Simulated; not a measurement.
TiB2:
```cif
data_B2Ti
_chemical_formula_sum 'Ti1 B2'
_space_group_name_H-M_alt 'P6/mmm'
_space_group_IT_number 191
_space_group_name_Hall '-P 6 2'
_cell_length_a 3.01688
_cell_length_b 3.01688
_cell_length_c 3.18574
_cell_angle_alpha 90.000
_cell_angle_beta 90.000
_cell_angle_gamma 120.000
loop_
_atom_site_label
_atom_site_type_symbol
_atom_site_symmetry_multiplicity
_atom_site_Wyckoff_symbol
_atom_site_fract_x
_atom_site_fract_y
_atom_site_fract_z
_atom_site_occupancy
Ti1 Ti 1 a 0.00000 0.00000 0.00000 1
B1 B 2 d 0.33333 0.66667 0.50000 1
```

This is the PBEsol-relaxed structure.

### Question
All from DFT-PBEsol with PAW potentials, unless another level is named. Give the electronic character.

### Answer
metallic (no gap).

### Question
What about the formation energy from the elements (no fitted shifts)?

### Answer
-1.13 eV/atom.

### Question
Predict the density of states at the Fermi level.

### Answer
0.11 states/eV per atom (mean over ±0.08 eV).

The cell was relaxed with PBEsol under the symmetry of its start. The run is not spin-polarised. The references are the lowest solids computed at this level, not always the standard phases.

Potentials: the earlier of the program's two PAW sets. The files were generated under PBE; for other functionals the program regenerates the frozen cores, and for LDA and PBEsol the local potential too.
